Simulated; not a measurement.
SnS:
```cif
data_S4Sn4
_chemical_formula_sum 'S4 Sn4'
_space_group_name_H-M_alt 'Pnma'
_space_group_IT_number 62
_space_group_name_Hall '-P 2ac 2n'
_cell_length_a 10.98754
_cell_length_b 3.95366
_cell_length_c 4.18645
_cell_angle_alpha 90.000
_cell_angle_beta 90.000
_cell_angle_gamma 90.000
loop_
_space_group_symop_operation_xyz
  'x, y, z'
  '-x, -y, -z'
  '-x+1/2, -y, z+1/2'
  'x+1/2, y, -z+1/2'
  'x+1/2, -y+1/2, -z+1/2'
  '-x+1/2, y+1/2, z+1/2'
  '-x, y+1/2, -z'
  'x, -y+1/2, z'
loop_
_atom_site_label
_atom_site_type_symbol
_atom_site_symmetry_multiplicity
_atom_site_Wyckoff_symbol
_atom_site_fract_x
_atom_site_fract_y
_atom_site_fract_z
_atom_site_occupancy
S1 S 4 c 0.35389 0.25000 0.02629 1
Sn1 Sn 4 c 0.11795 0.25000 0.10968 1
```

Relaxed at zero pressure with plane-wave PAW LDA.

**Question.** The volume is lowered by 9 % and shape and atoms relax at that volume. What pressure results, and how do the axes share the change?

**Answer.** 5.5 GPa; a -2.8 %, b -1.4 %, c -5.0 %; the energy rises by 31 meV/atom.

**Question.** The gap sampled on the k-mesh is 0.54 eV before. And after?

**Answer.** 0.00 eV.

**Question.** Give the new structure.

**Answer.** 
Space group Pnma (No. 62); a = 10.677 Å, b = 3.896 Å, c = 3.978 Å, α = β = γ = 90.00°

```
atom  site  symmetry       x       y       z
----  ----  --------  ------  ------  ------
S       4c       .m.  0.3568  0.2500  0.0222
Sn      4c       .m.  0.1165  0.2500  0.0752
```

The phase is kept; no other phase was compared at this pressure.

Symmetry was held in the LDA relaxation; of distortions, only those at the zone centre were tested. A crystal of weakly bound layers computed without a dispersion correction: the cell and the soft elastic constants depend strongly on that. Spin–orbit coupling is left out wherever it is not named.

Potentials: the later of the program's two PAW sets.
